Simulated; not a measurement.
BeS in space group Pnma (No. 62; Be on 4c, S on 4c) at seven volumes, r²SCAN+D4 in a plane-wave PAW code, shape and atoms relaxed at each. One row is withheld.

| V (Å³/atom) | P (GPa) | gap on the k-mesh (eV) |
|---|---|---|
| 14.012 | 5.91 | 3.72 |
| 14.474 | ? | ? |
| 14.935 | 1.54 | 4.06 |
| 15.397 | 0.00 | 4.22 |
| 15.859 | -1.24 | 4.37 |
| 16.321 | -2.27 | 4.49 |
| 16.783 | -3.28 | 4.53 |

Question: Fit the shown pressures and predict the withheld one.

Answer: P = (3/2)B₀(x^(7/2) − x^(5/2))[1 + (3/4)(B′ − 4)(x − 1)] with x = (V₀/V)^(2/3). Least squares on the six rows gives V₀ = 15.401 Å³/atom, B₀ = 47.7 GPa, B′ = 5.67. At V = 14.474, x = 1.0423 and P = 3.53 GPa. The run itself gave 3.49 GPa.

Question: Do the same for the gap.

Answer: A parabola in y = ln(V/V₀) gives E_g = 4.23 + (4.6)y + (-10)y² eV; at y = -0.0621 that is 3.91 eV. The run gave 3.89 eV.

The start of the workflow was typed in or built on a structure type; neither database checked (COD, Materials Project) lists it. COD files the formula under space group No. 216, so this cell is another polymorph or a model. Whether it is the stable phase at ambient conditions was not checked. The r²SCAN+D4 relaxation kept the symmetry of its start; its stability against distortions is not shown here. The volume moved by 24 % from the start of the relaxation.

Potentials: the earlier of the program's two PAW sets. The files were generated under PBE; for other functionals the program regenerates the frozen cores, and for LDA and PBEsol the local potential too.
